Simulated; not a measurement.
Data sheet: Ru (DFT)

Ru:
```cif
data_Ru
_chemical_formula_sum 'Ru1'
_space_group_name_H-M_alt 'P 1'
_space_group_IT_number 1
_cell_length_a 2.63426
_cell_length_b 2.63426
_cell_length_c 2.63426
_cell_angle_alpha 105.294
_cell_angle_beta 105.294
_cell_angle_gamma 118.195
loop_
_space_group_symop_operation_xyz
  'x, y, z'
loop_
_atom_site_label
_atom_site_type_symbol
_atom_site_fract_x
_atom_site_fract_y
_atom_site_fract_z
_atom_site_occupancy
Ru1 Ru 0.00000 0.00000 0.00000 1
```
Starting moments (μB, in the order of the atoms Ru): 0.5.

Space group I4/mmm (No. 139), body-centred tetragonal; conventional cell a = b = 3.1965 Å, c = 2.7058 Å, α = β = γ = 90.00°.

Method: plane-wave PAW PBEsol. Geometry: relaxed at this level of theory. Other levels are named where they apply.

Cell and energy:

```yaml
volume_per_atom: 13.82 Å³
density: 12.14 g/cm³
```

Electronic structure:

```yaml
electronic_character: metallic (no gap)
Density of states at the Fermi level: 1.3 states/eV per atom (mean over ±0.08 eV)
```

Magnetism:

```yaml
magnetic_order: ferromagnetic
net_moment: 0.51 μB per atom
```

Mechanics:

```yaml
Bulk modulus (Birch–Murnaghan fit): 303 GPa
Pressure derivative B′: 4.9
```

The start of the workflow was typed in or built on a structure type; neither database checked (COD, Materials Project) lists it. It is not the phase usual at ambient conditions (space group No. 194). The PBEsol relaxation kept the symmetry of its start; whether a distortion lowers the energy is not shown. Spin order of the final state: ferromagnetic, chosen from 4 collinear starts compared on coarse meshes (ties went to the first, and starts can fall back to one state), not a proven ground state. Axis ratios of metals converge slowly with the k-mesh, so a and c are less sure than the volume. Spin–orbit coupling is left out wherever it is not named.

Potentials: the later of the program's two PAW sets.
